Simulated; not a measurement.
Starting cell, CsICl2 (space group R-3m):

```
CELL_PARAMETERS angstrom
      6.01180     3.47092     8.01199
      0.00000     3.47092     8.01199
      3.00590    -1.73546     8.01199
ATOMIC_POSITIONS crystal
  Cs 0.00000 0.00000 0.00000
  Cs 0.50000 0.00000 0.00000
  I  0.75000 0.50000 0.50000
  I  0.25000 0.50000 0.50000
  Cl 0.64494 0.71013 0.71013
  Cl 0.14494 0.71013 0.71013
  Cl 0.85506 0.28987 0.28987
  Cl 0.35506 0.28987 0.28987
```

The atoms are displaced by Q × the pattern below (from a DFPT mode at T = (0.5, 0.5, 0.5), largest move 1; Q in Å), at fixed cell. (q is in reciprocal vectors of the primitive cell; the cell shown is doubled to hold the pattern.)

```csv
atom,x,y,z
I3,0.000,0.000,1.000
I4,0.000,0.000,-1.000
Cl5,0.000,0.000,0.967
Cl6,0.000,0.000,-0.967
Cl7,0.000,0.000,0.967
Cl8,0.000,0.000,-0.967
```

Atoms not listed stay in place.

Calculation: LDA (plane waves to 420 eV, PAW, scalar-relativistic). k mesh 7×7×7 (Γ-centred), Fermi-Dirac smearing 0.05 eV. Energies are smeared free energies. CsICl2 was relaxed with its symmetry unable to fall. Spin-orbit coupling is left out, though I is heavy. The zero of ΔE is the undisplaced structure.

```json
[
 {"Q (Å)": "-0.1000", "ΔE (meV/cell)": "33.5"},
 {"Q (Å)": "-0.0833", "ΔE (meV/cell)": "withheld"},
 {"Q (Å)": "-0.0667", "ΔE (meV/cell)": "14.9"},
 {"Q (Å)": "-0.0500", "ΔE (meV/cell)": "8.4"},
 {"Q (Å)": "-0.0333", "ΔE (meV/cell)": "3.7"},
 {"Q (Å)": "-0.0167", "ΔE (meV/cell)": "0.9"},
 {"Q (Å)": "0.0000", "ΔE (meV/cell)": "0.0"},
 {"Q (Å)": "0.0167", "ΔE (meV/cell)": "0.9"},
 {"Q (Å)": "0.0333", "ΔE (meV/cell)": "3.7"},
 {"Q (Å)": "0.0500", "ΔE (meV/cell)": "8.4"},
 {"Q (Å)": "0.0667", "ΔE (meV/cell)": "14.9"},
 {"Q (Å)": "0.0833", "ΔE (meV/cell)": "withheld"},
 {"Q (Å)": "0.1000", "ΔE (meV/cell)": "33.5"}
]
```

Problem. Fit an even polynomial form (powers 2, 4) to the given rows and predict ΔE at Q = 0.0833.

Solution. Least squares on the 11 given rows: ΔE = (3351)·Q² + (-131.2)·Q⁴, in meV/cell with Q in Å; root-mean-square residual 0.02 meV/cell. At 0.0833 the fit gives 23.2 meV/cell; the calculation gives 23.3 meV/cell, so the interpolation is off by -0.1 (-0.4 %). The quadratic term alone would give 23.3 meV/cell.

(A displaced cell: forces are minus the slopes of the energy, force constants its curvatures, and phonons follow from these.)
